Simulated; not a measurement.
Input:

Input:
```yaml
crystal:
  lattice:
    - [3.0505913079, 0.0, 0.0]
    - [-1.5252956539, 2.6418895692, 0.0]
    - [0.0, 0.0, 18.5038775989]
  atoms:
    - { symbol: Ti, position: [0.6666666667, 0.3333333333, 0.3731358354] }
    - { symbol: Ti, position: [0.3333333333, 0.6666666667, 0.6268641646] }
    - { symbol: Ti, position: [0.3333333333, 0.6666666667, 0.8731358354] }
    - { symbol: Ti, position: [0.6666666667, 0.3333333333, 0.1268641646] }
    - { symbol: Ti, position: [0.0, 0.0, 0.5] }
    - { symbol: Ti, position: [0.0, 0.0, 0.0] }
    - { symbol: Al, position: [0.0, 0.0, 0.75] }
    - { symbol: Al, position: [0.0, 0.0, 0.25] }
    - { symbol: C, position: [0.3333333333, 0.6666666667, 0.4308323597] }
    - { symbol: C, position: [0.6666666667, 0.3333333333, 0.5691676403] }
    - { symbol: C, position: [0.6666666667, 0.3333333333, 0.9308323597] }
    - { symbol: C, position: [0.3333333333, 0.6666666667, 0.0691676403] }
kpoints:
  mp_grid: { grid: [15, 15, 3] }
basis: { xc_grid: 2 }
hamiltonian:
  xc: pbesol
  pseudopotentials: { kind: paw }
scf:
  occupations: { method: gaussian, width: 0.05 }
relax:
  f_tol: 0.002
  max_steps: 60
  cell: { stress_tol: 0.015 }
output: { eigenvalues: true }
```

Output (shortened):

```
Pseudopotential: Ti, paw, valence charge 12
Pseudopotential: Al, paw, valence charge 3
Pseudopotential: C, paw, valence charge 4
Functional definition: PBEsol
Crystal: 12 atoms, lattice volume = 149.129 Å³
Basis set: ecut = 420 eV, 2881 PW (Γ), exchange–correlation on 48×48×250 points (8 copies of the dense FFT grid, shifted against one another)
Bands: 59, of which v1, the nominal top of the filled ones, is band 47 counted from 1 (46 counted from 0)
Symmetry: 24 space group operations
Space group: P63/mmc (ITA 194), of the structure as read, at distance tolerance 5.3e-5 Å
k-points: 54 of 675
SCF iter   1: F=—  HF=-16889.311325 eV  |F-HF|=—  |Δ(HF+E_count)|=         —  Δρ=6.05e-3  dr2=7.46e-2  ethr=1.77e-3  ⟨swp⟩=5.3  Hψ=12471  notcnv=0  defer=24
preconditioner: auto → Kerker (q_TF=auto, 2.526 Å⁻¹)
SCF iter   2: F=—  HF=-16889.296323 eV  |F-HF|=—  |Δ(HF+E_count)|=   1.50e-2  Δρ=2.83e-3  dr2=1.92e-2  ethr=7.94e-5  ⟨swp⟩=2.2  Hψ=4600  notcnv=0  defer=333
SCF iter   3: F=—  HF=-16889.292653 eV  |F-HF|=—  |Δ(HF+E_count)|=   3.67e-3  Δρ=3.54e-4  dr2=2.36e-4  ethr=2.04e-5  ⟨swp⟩=2.0  Hψ=4274  notcnv=0  defer=333
SCF iter   4: F=—  HF=-16889.292639 eV  |F-HF|=—  |Δ(HF+E_count)|=   1.34e-5  Δρ=1.06e-4  dr2=2.66e-5  ethr=2.51e-7  ⟨swp⟩=2.0  Hψ=3991  notcnv=0  defer=333
SCF iter   5: F=—  HF=-16889.292593 eV  |F-HF|=—  |Δ(HF+E_count)|=   4.61e-5  Δρ=3.65e-5  dr2=2.94e-6  ethr=2.83e-8  ⟨swp⟩=2.1  Hψ=3938  notcnv=0  defer=333
SCF iter   6: F=—  HF=-16889.292593 eV  |F-HF|=—  |Δ(HF+E_count)|=   5.79e-7  Δρ=1.33e-5  dr2=2.97e-7  ethr=3.13e-9  ⟨swp⟩=2.0  Hψ=4045  notcnv=0  defer=333
SCF iter   7: F=-16889.292592 eV  HF=-16889.292592 eV  |F-HF|=8.13e-9  |Δ(HF+E_count)|=   5.82e-8  Δρ=2.78e-6  dr2=1.47e-8  ethr=1.06e-10  ⟨swp⟩=9.9  Hψ=12976  notcnv=0
SCF 1 converged in 7 iterations: F = -16889.292592 eV  dr2 = 1.47e-8
relax step   1: F+E_penalty+E_count = -16889.29259244 eV  Δ(F+E_penalty+E_count) = +0.000e0 eV  max|allowed force component| = 5.728e-3 eV/Å  Δτ_max = 0.0000 Å  P = -0.022 GPa  Ω = 149.129 Å³  (7 SCF iters, dr2 threshold 1.00e-7 eV, accepted)
Crystal: 12 atoms, lattice volume = 149.081 Å³
iter 1 solved again at ethr=3.09e-8 eV; its pass at ethr=3.10e-3 eV (dr2=2.90e-5 eV) is discarded
SCF iter   1: F=—  HF=-16889.292669 eV  |F-HF|=—  |Δ(HF+E_count)|=         —  Δρ=9.54e-5  dr2=2.84e-5  ethr=3.09e-8  ⟨swp⟩=2.0  Hψ=12779  notcnv=0
preconditioner: auto → Kerker (q_TF=auto, 2.526 Å⁻¹)
SCF iter   2: F=—  HF=-16889.292673 eV  |F-HF|=—  |Δ(HF+E_count)|=   4.15e-6  Δρ=4.83e-5  dr2=7.83e-6  ethr=3.02e-8  ⟨swp⟩=1.0  Hψ=3188  notcnv=0
SCF iter   3: F=—  HF=-16889.292637 eV  |F-HF|=—  |Δ(HF+E_count)|=   3.65e-5  Δρ=9.12e-6  dr2=3.32e-7  ethr=8.33e-9  ⟨swp⟩=2.1  Hψ=3704  notcnv=0
SCF iter   4: F=—  HF=-16889.292637 eV  |F-HF|=—  |Δ(HF+E_count)|=   6.67e-8  Δρ=3.47e-6  dr2=2.24e-8  ethr=3.53e-10  ⟨swp⟩=2.0  Hψ=4186  notcnv=0
iter 5 did not close the SCF: its close was put off for the readings that it lacked (scf_convergence_deferred on its scf_iter line)
SCF iter   5: F=-16889.292637 eV  HF=-16889.292637 eV  |F-HF|=1.43e-9  |Δ(HF+E_count)|=   5.97e-9  Δρ=1.13e-6  dr2=2.12e-9  ethr=2.38e-11  ⟨swp⟩=2.0  Hψ=4392  notcnv=0
SCF iter   6: F=-16889.292637 eV  HF=-16889.292637 eV  |F-HF|=5.09e-11  |Δ(HF+E_count)|=  3.78e-10  Δρ=2.73e-7  dr2=1.05e-10  ethr=2.26e-12  ⟨swp⟩=4.4  Hψ=11266  notcnv=0
SCF 2 converged in 6 iterations: F = -16889.292637 eV  dr2 = 1.05e-10
relax step   2: F+E_penalty+E_count = -16889.29263658 eV  Δ(F+E_penalty+E_count) = -4.415e-5 eV  max|allowed force component| = 1.502e-3 eV/Å  Δτ_max = 0.0006 Å  P = +0.018 GPa  Ω = 149.081 Å³  energy of the carried Pulay correction = +4.593e-5 eV  (6 SCF …
Crystal: 12 atoms, lattice volume = 149.104 Å³
iter 1 solved again at ethr=4.52e-9 eV; its pass at ethr=3.10e-3 eV (dr2=4.25e-6 eV) is discarded
SCF iter   1: F=—  HF=-16889.292645 eV  |F-HF|=—  |Δ(HF+E_count)|=         —  Δρ=4.26e-5  dr2=4.02e-6  ethr=4.52e-9  ⟨swp⟩=2.4  Hψ=12454  notcnv=0
preconditioner: auto → Kerker (q_TF=auto, 2.526 Å⁻¹)
SCF iter   2: F=—  HF=-16889.292634 eV  |F-HF|=—  |Δ(HF+E_count)|=   1.10e-5  Δρ=2.19e-5  dr2=1.18e-6  ethr=4.28e-9  ⟨swp⟩=1.0  Hψ=3187  notcnv=0
SCF iter   3: F=—  HF=-16889.292633 eV  |F-HF|=—  |Δ(HF+E_count)|=   1.67e-7  Δρ=4.00e-6  dr2=5.47e-8  ethr=1.25e-9  ⟨swp⟩=2.0  Hψ=3784  notcnv=0
SCF iter   4: F=—  HF=-16889.292633 eV  |F-HF|=—  |Δ(HF+E_count)|=   1.14e-8  Δρ=1.52e-6  dr2=4.38e-9  ethr=5.82e-11  ⟨swp⟩=2.0  Hψ=4288  notcnv=0
SCF iter   5: F=—  HF=-16889.292633 eV  |F-HF|=—  |Δ(HF+E_count)|=   1.10e-9  Δρ=5.02e-7  dr2=3.51e-10  ethr=4.66e-12  ⟨swp⟩=2.0  Hψ=4374  notcnv=0
SCF iter   6: F=—  HF=-16889.292633 eV  |F-HF|=—  |Δ(HF+E_count)|=  5.82e-11  Δρ=1.16e-7  dr2=1.94e-11  ethr=1.00e-12  ⟨swp⟩=2.4  Hψ=3957  notcnv=0
SCF iter   7: F=-16889.292633 eV  HF=-16889.292633 eV  |F-HF|=7.28e-12  |Δ(HF+E_count)|=    0.00e0  Δρ=3.39e-8  dr2=1.47e-12  ethr=1.00e-12  ⟨swp⟩=7.1  Hψ=12882  notcnv=0
SCF 3 converged in 7 iterations: F = -16889.292633 eV  dr2 = 1.47e-12
relax step   3: F+E_penalty+E_count = -16889.29263333 eV  Δ(F+E_penalty+E_count) = -4.090e-5 eV  max|allowed force component| = 1.238e-3 eV/Å  Δτ_max = 0.0004 Å  P = +0.000 GPa  Ω = 149.104 Å³  energy of the carried Pulay correction = +2.439e-5 eV  (7 SCF iters, accepted)
Crystal: 12 atoms, lattice volume = 149.104 Å³
iter 1 solved again at ethr=5.81e-8 eV; its pass at ethr=3.10e-3 eV (dr2=5.46e-5 eV) is discarded
SCF iter   1: F=—  HF=-16889.292647 eV  |F-HF|=—  |Δ(HF+E_count)|=         —  Δρ=7.83e-7  dr2=2.82e-10  ethr=5.81e-8  ⟨swp⟩=3.3  Hψ=19787  notcnv=0
preconditioner: auto → Kerker (q_TF=auto, 2.526 Å⁻¹)
SCF iter   2: F=—  HF=-16889.292612 eV  |F-HF|=—  |Δ(HF+E_count)|=   3.55e-5  Δρ=3.95e-7  dr2=4.03e-11  ethr=1.00e-12  ⟨swp⟩=3.6  Hψ=6947  notcnv=0
SCF iter   3: F=—  HF=-16889.292612 eV  |F-HF|=—  |Δ(HF+E_count)|=  2.91e-11  Δρ=2.22e-7  dr2=1.38e-11  ethr=1.00e-12  ⟨swp⟩=1.0  Hψ=3186  notcnv=0
iter 4 did not close the SCF: its close was put off for the readings that it lacked (scf_convergence_deferred on its scf_iter line)
SCF iter   4: F=-16889.292612 eV  HF=-16889.292612 eV  |F-HF|=3.64e-12  |Δ(HF+E_count)|=  1.82e-11  Δρ=1.60e-8  dr2=7.81e-13  ethr=1.00e-12  ⟨swp⟩=1.0  Hψ=3186  notcnv=0
iter 5 did not close the SCF: its close was put off for the readings that it lacked (scf_convergence_deferred on its scf_iter line)
SCF iter   5: F=-16889.292612 eV  HF=-16889.292612 eV  |F-HF|=3.64e-12  |Δ(HF+E_count)|=    0.00e0  Δρ=1.01e-8  dr2=2.81e-13  ethr=1.00e-12  ⟨swp⟩=1.0  Hψ=3186  notcnv=0
iter 6 did not close the SCF: its close was put off for the readings that it lacked (scf_convergence_deferred on its scf_iter line)
SCF iter   6: F=-16889.292612 eV  HF=-16889.292612 eV  |F-HF|=3.64e-12  |Δ(HF+E_count)|=  3.64e-12  Δρ=4.06e-9  dr2=5.03e-14  ethr=1.00e-12  ⟨swp⟩=1.0  Hψ=3186  notcnv=0
iter 7 did not close the SCF: its close was put off for the readings that it lacked (scf_convergence_deferred on its scf_iter line)
SCF iter   7: F=-16889.292612 eV  HF=-16889.292612 eV  |F-HF|=7.28e-12  |Δ(HF+E_count)|=  3.64e-12  Δρ=3.05e-9  dr2=1.63e-14  ethr=1.00e-12  ⟨swp⟩=1.0  Hψ=3186  notcnv=0
SCF iter   8: F=-16889.292612 eV  HF=-16889.292612 eV  |F-HF|=7.28e-12  |Δ(HF+E_count)|=  3.64e-12  Δρ=6.99e-10  dr2=6.56e-16  ethr=1.00e-12  ⟨swp⟩=2.5  Hψ=8166  notcnv=0
SCF 4 converged in 8 iterations: F = -16889.292612 eV  dr2 = 6.56e-16
relax step   4: F+E_penalty+E_count = -16889.29261174 eV  Δ(F+E_penalty+E_count) = +2.159e-5 eV  max|allowed force component| = 1.241e-3 eV/Å  Δτ_max = 0.0000 Å  P = +0.000 GPa  Ω = 149.104 Å³  stress off target by 1.77e-3 GPa  SCF on the basis re-selected at …
basis re-selected at this cell: Δ(F+E_penalty+E_count) = +2.159e-5 eV, ΔP =  0.000 GPa vs the last step
the relaxation is at rest under the 24 symmetry operations that the run kept from its start: a minimum is not shown …
SCF converged after 8 iterations
Stability not checked: this state was not tested for a lower state beside it, because too few of the mixer's solves of this state at the end of the SCF gave a …
Free energy (F): -16889.292612 eV
Harris-Foulkes:  -16889.292612 eV  (|F-HF|=7.28e-12)
Internal energy: -16889.285648 eV  (E = F + TS)
E sigma→0 (E₀):  -16889.289130 eV
Entropy (-TS):   -0.006964 eV (-0.580 meV/atom)
Fermi energy:    12.517101 eV
--- Per-component energies (eV) ---
  E_band       = -854.893928
  E_kinetic    = 2046.363268
  E_local      = -8780.665534  (includes V_loc(G=0)·N_el)
  E_nonlocal   = 172.969853
  E_hartree    = 3897.316507
  E_xc         = -860.125223
  E_vxc        = -1038.467748  (∫ρ·V_xc dr)
  E_paw        = -7420.695493  (= ΣΔE_a)
  E_vpaw       = -1049.727507  (= ΣTr[D̂ρ^β])
  E_aug_tail   = 0.000726  (compensation charges beyond the density's cutoff)
  E_ewald      = -5945.408738
  E_core_change = 0.958986  (= ΣΔE_core)
  E_smearing   = -0.006964  (= −TS)
  E_closure    =  0.000000  (closes the sum)
  Σ components = -16889.292612   (vs F -16889.292612, Δ=0.00e0)
  [band-id]    e_kinetic+e_local+e_nonlocal+2·e_hartree+e_vxc+e_vpaw+e_augmentation_tail = -854.893928   (vs E_band -854.893928, Δ=1.27e-7)
--- Forces (eV/Å), atoms counted from 1 ---
  atom   1  Ti     0.00000000     0.00000000     0.00107807
  atom   2  Ti     0.00000000     0.00000000    -0.00107807
  atom   3  Ti     0.00000000     0.00000000     0.00107807
  atom   4  Ti     0.00000000     0.00000000    -0.00107807
  atom   5  Ti     0.00000000     0.00000000     0.00000000
  atom   6  Ti     0.00000000     0.00000000     0.00000000
  atom   7  Al     0.00000000     0.00000000     0.00000000
  atom   8  Al     0.00000000     0.00000000     0.00000000
  atom   9  C      0.00000000     0.00000000    -0.00124090
  atom  10  C      0.00000000     0.00000000     0.00124090
  atom  11  C      0.00000000     0.00000000    -0.00124090
  atom  12  C      0.00000000     0.00000000     0.00124090
  max |Σ_I F_I| component: 1.11e-16 eV/Å
--- Stress (GPa, compression-positive) ---
        0.000964       0.000000       0.000000
        0.000000       0.000964       0.000000
        0.000000       0.000000      -0.001769
  P = ⅓ Tr σ = 0.0001 GPa (0.001 kbar)
--- Band table (eV; the first three rows and the last of 54) ---
  k-point 0: bands = ["-43.7229", "-43.7229", "-43.6644", "-43.6643", "-43.6304", "-43.6303", "-20.3977", "-20.3965", "-20.1418", "-20.1393", "-19.8993", "-19.8993", "-19.8993", "-19.8993", "-19.8896", "-19.8883", "-19.8500", "-19.8500", "-19.8499", …
  k-point 1: bands = ["-43.7229", "-43.7229", "-43.6644", "-43.6643", "-43.6304", "-43.6303", "-20.3974", "-20.3968", "-20.1412", "-20.1399", "-19.8993", "-19.8993", "-19.8993", "-19.8993", "-19.8893", "-19.8886", "-19.8500", "-19.8500", "-19.8499", …
  k-point 2: bands = ["-43.7199", "-43.7198", "-43.6621", "-43.6621", "-43.6289", "-43.6289", "-20.3911", "-20.3900", "-20.1431", "-20.1407", "-19.9161", "-19.9160", "-19.9058", "-19.9058", "-19.8995", "-19.8984", "-19.8576", "-19.8573", "-19.8539", …
  k-point 53: bands = ["-43.6297", "-43.6297", "-43.6058", "-43.6058", "-43.6057", "-43.6057", "-20.2581", "-20.2581", "-20.2579", "-20.2579", "-20.2397", "-20.2396", "-20.1200", "-20.1200", "-20.1197", "-20.1197", "-20.1034", "-20.1033", "-19.9819", …
--- Relaxed structure (3 steps of the walk, 2 accepted, 1 SCFs on fresh bases) ---
  F+E_penalty+E_count = -16889.29261174 eV   max|allowed force component| = 1.241e-3 eV/Å   (the final SCF, on the basis selected at the relaxed cell)
  cell:  # Å, volume = 149.1036 Å³
    - [3.0508193767530227, -2.8869667716949553e-11, 0.0]
    - [-1.5254096883515096, 2.6420870826403613, 0.0]
    - [0.0, 0.0, 18.497983278938342]
  atoms:
    - { symbol: Ti, position: [0.6666666666666667, 0.33333333333333337, 0.37311760936554705] }
    - { symbol: Ti, position: [0.3333333333333334, 0.6666666666666669, 0.6268823906344531] }
    - { symbol: Ti, position: [0.3333333333333334, 0.6666666666666669, 0.873117609365547] }
    - { symbol: Ti, position: [0.6666666666666667, 0.33333333333333337, 0.12688239063445303] }
    - { symbol: Ti, position: [0.0, 0.0, 0.5000000000000001] }
    - { symbol: Ti, position: [0.0, 0.0, -1.608611746708759e-86] }
    - { symbol: Al, position: [0.0, 0.0, 0.75] }
    - { symbol: Al, position: [0.0, 0.0, 0.25000000000000006] }
    - { symbol: C, position: [0.3333333333333334, 0.6666666666666669, 0.43080938630477195] }
    - { symbol: C, position: [0.6666666666666667, 0.33333333333333337, 0.5691906136952283] }
    - { symbol: C, position: [0.6666666666666667, 0.33333333333333337, 0.9308093863047718] }
    - { symbol: C, position: [0.3333333333333334, 0.6666666666666669, 0.06919061369522815] }
```

Cost: very roughly 80 core-seconds on shared cores.

Space group P6_3/mmc. The first step of the workflow began from a Materials Project structure, measured or hypothetical; the Crystallography Open Database files this formula in space group No. 194, but the cells were not matched. Whether it is the stable phase at ambient conditions was not checked. The PBEsol relaxation kept the symmetry of its start; whether a distortion lowers the energy is not shown. No spin polarisation was allowed.

Potentials: the later of the program's two PAW sets.

The program is a plane-wave DFT code.
